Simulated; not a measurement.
Is this BaBe3H6 stable against decomposition?

Computed with an electronic-structure code, DFT PBE, scalar-relativistic, plane waves, PAW. Settings: cutoff 420 eV, Γ-centred meshes spaced at most about 0.3 Å⁻¹, and about 0.25 Å⁻¹ or finer for metals (2π included), Gaussian smearing. No spin polarisation.

Energies over the elements count from the elements' standard structures at the same level (H₂ as a molecule), with no fitted energy shifts.

All energies are static (0 K, no zero-point motion). With hydrogen, zero-point motion can shift formation energies by some tens of meV/atom.

The competitors are the elements and 2 reference phases of this chemical system (from databases or known types: BaH2, BeH2), relaxed at the same level; other known phases may be missing.

The candidate was reached from: 4-connected net, bridging atoms on its edges, guests in its cages.

```xyz
20
Lattice="8.2373 0.0000 0.0000 0.0000 4.2006 0.0000 0.0000 0.0000 5.7528" Properties=species:S:1:pos:R:3 pbc="T T T"
Ba    6.1780    0.0000    0.1954
Ba    2.0593    0.0000    5.5575
Be    3.7486    2.1003    1.5760
Be    4.4888    2.1003    4.1769
Be    7.8672    2.1003    4.1769
Be    0.3701    2.1003    1.5760
Be    0.0000    0.0000    2.8764
Be    4.1187    0.0000    2.8764
H     4.1187    2.1003    0.0000
H     2.0593    2.1003    1.4371
H     4.7077    1.0526    1.9685
H     4.7077    3.1480    1.9685
H     6.1780    2.1003    4.3158
H     3.5297    1.0526    3.7843
H     3.5297    3.1480    3.7843
H     0.0000    2.1003    0.0000
H     0.5890    1.0526    3.7843
H     0.5890    3.1480    3.7843
H     7.6483    1.0526    1.9685
H     7.6483    3.1480    1.9685
```

Question: Into what would it decompose?

Answer: Its formation energy is 0.044 eV/atom. The lowest competing mixture at this composition is this:

```
phase    space group             source  share of atoms  ΔE_f (eV/atom)
   Be              -            element          0.1000           0.000
 BaH2  Pnma (No. 62)  Materials Project          0.3000          -0.511
 BeH2  Ibam (No. 72)  Materials Project          0.6000          -0.053
```

The mixture lies at -0.185 eV/atom, and the candidate lies 0.23 eV/atom above it. The candidate matches no cell in the subsets of the Crystallography Open Database and the Materials Project at hand. The margin is far too high for a likely synthesis.
